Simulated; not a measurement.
ZrW2 (cubic Laves (MgCu2 type), Fd-3m) under volume change, PBE (plane waves, PAW), scaled uniformly.

```json
[
 {"V (Å³/atom)": "17.003", "E − E(relaxed) (meV/atom)": "117.7", "P (GPa)": "24.21"},
 {"V (Å³/atom)": "17.563", "E − E(relaxed) (meV/atom)": "[?]", "P (GPa)": "[?]"},
 {"V (Å³/atom)": "18.124", "E − E(relaxed) (meV/atom)": "[?]", "P (GPa)": "[?]"},
 {"V (Å³/atom)": "18.684", "E − E(relaxed) (meV/atom)": "0.0", "P (GPa)": "0.00"},
 {"V (Å³/atom)": "19.245", "E − E(relaxed) (meV/atom)": "10.7", "P (GPa)": "-5.95"},
 {"V (Å³/atom)": "19.805", "E − E(relaxed) (meV/atom)": "40.7", "P (GPa)": "-11.07"},
 {"V (Å³/atom)": "20.366", "E − E(relaxed) (meV/atom)": "87.3", "P (GPa)": "-15.45"}
]
```

### Question
Some entries are withheld; supply them.

### Answer

- 18.124, E − E(relaxed) (meV/atom): 11.8
- 18.124, P (GPa): 6.91
- 17.563, E − E(relaxed) (meV/atom): 49.7
- 17.563, P (GPa): 14.93

### Question
What does a third-order Birch–Murnaghan fit give for V₀, B₀ and B′?

### Answer
V₀ = 18.68 Å³/atom, B₀ = 213 GPa, B′ = 4.0.

The workflow started from an entry of the Crystallography Open Database (COD). Its standing as an ambient phase is unchecked. The cell was relaxed with PBE under the symmetry of its start; its stability against distortions is not shown here. No spin polarisation was allowed. Spin–orbit coupling is left out wherever it is not named.

Potentials: the later of the program's two PAW sets.
